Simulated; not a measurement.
Method: DFT PBE, scalar-relativistic, plane waves, PAW. Each cell gets a short relaxation within its symmetry: 420 eV, a coarse mesh through Γ, smearing of 0.2 eV, at most 16 steps to 0.08 eV/Å and 0.8 GPa. No spin polarisation. Energies are free energies per atom, good to about 0.1 eV/atom between metallic cells, end volumes are rough, and groups of ends are read at 0.1 Å.

Two trial cells of MoW₃, not yet relaxed:

A.

```
CELL_PARAMETERS angstrom
3.17782 0.00000 0.00000
-1.58891 2.75207 0.00000
0.00000 0.00000 10.02693
ATOMIC_POSITIONS crystal
Mo 0.00000 0.00000 0.00000
W 0.00000 0.00000 0.50000
W 0.66667 0.33333 0.25576
W 0.66667 0.33333 0.74424
```

B.

```
CELL_PARAMETERS angstrom
-2.60842 2.60842 3.12132
2.60842 -2.60842 3.12132
2.60842 2.60842 -3.12132
ATOMIC_POSITIONS crystal
Mo 0.00000 0.00000 0.00000
W 0.75000 0.25000 0.50000
W 0.25000 0.75000 0.50000
W 0.50000 0.50000 0.00000
```

Problem. Does the order of the two change on relaxation?

Solution. As given, B is lower by 0.42 eV/atom. Relaxed, B is lower by 0.49 eV/atom, so the order holds. A goes from P-6m2 at 21.9 Å³/atom to P-6m2 at 16.5 Å³/atom and gains 1.03 eV/atom. B goes from I4/mmm at 21.2 Å³/atom to Fm-3m at 16.0 Å³/atom and gains 1.10 eV/atom. The closest pair in A goes from W–W at 3.06 Å to Mo–Mo and W–W at 2.77 Å. The closest pair in B goes from Mo–W and W–W at 3.04 Å to Mo–W and W–W at 2.75 Å. At the end: counting all near atoms (those within 1.25 times the shortest distance at each site; a plus sign parts nearer from farther groups), A has Mo 12, W 12 and B has Mo 8+6, W 8+6.

These runs have no spin–orbit coupling, which can matter for W.

Of two of the runs behind this (PBE cell relaxation; inputs of 4 atoms), the shorter needed 24 s of wall time and the longer 43 s, on one thread of Arm Neoverse V1. Launch command: `dft run input.yaml --threads 1 --pin off --max-ram 2560MiB --backend cpu --events-out ev --progress --plain --runs-dir out`. The hosts were shared with other jobs. The program was a development build.
